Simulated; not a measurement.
Ce:
```yaml
crystal:
  lattice:
    - [1.56380, -3.06511, 0.00000]
    - [1.56380, 3.06511, 0.00000]
    - [0.00000, 0.00000, 5.20223]
  atoms:
    - { symbol: Ce, position: [0.90327, 0.09673, 0.75000] }
    - { symbol: Ce, position: [0.09673, 0.90327, 0.25000] }
```

Relaxed with r²SCAN+D4. Special points in fractions of this cell's reciprocal vectors: Γ (0.000, 0.000, 0.000); Y (-0.500, 0.500, 0.000); C0 (-0.315, 0.685, 0.000); Σ0 (0.315, 0.315, 0.000); Z (0.000, 0.000, 0.500); A0 (0.315, 0.315, 0.500); E0 (-0.315, 0.685, 0.500); T (-0.500, 0.500, 0.500); S (0.000, 0.500, 0.000); R (0.000, 0.500, 0.500).

Question: List the band energies nearest the Fermi level at these points for the unnamed program at the r²SCAN+D4 level (PAW).

Answer: In eV from the Fermi level; about four levels below and three above (degenerate sets whole), none deeper than 8.9 eV; points with the same levels are listed once.

```csv
k,below,above
Γ,-2.61 -1.95 -0.18,0.00 0.00 0.04
Y,-2.33 -0.72 -0.10,0.15 0.32 0.87 0.87
C0,-2.76 -0.52 -0.19,0.30 0.41 0.45
Z,-1.90 -1.90 -0.17 -0.17,0.20 0.20 0.77 0.77
A0,-1.34 -1.34 -0.79 -0.79,0.50 0.50 0.57 0.57
T,-2.30 -2.30 -1.20 -1.20,0.70 0.70 0.90 0.90
S,-3.01 -2.02 -1.99,0.10 0.12 0.48 0.48
R,-2.49 -2.49 -1.06 -1.06,0.24 0.24 0.74 0.74
```

Space group Cmcm. The workflow started from an entry of the Crystallography Open Database (COD), which files this formula under 3 space groups. It is not the phase usual at ambient conditions (space group No. 225). The cell was relaxed with r²SCAN+D4 under the symmetry of its start; whether a distortion lowers the energy is not shown. The workflow began spin-polarised and lost its moments. The 4f shell is in the valence. No Hubbard U is applied. The pairwise dispersion correction was not fitted to metals. Scalar-relativistic: spin–orbit coupling is off unless named, which matters more the heavier the elements.

Potentials: the later of the program's two PAW sets.
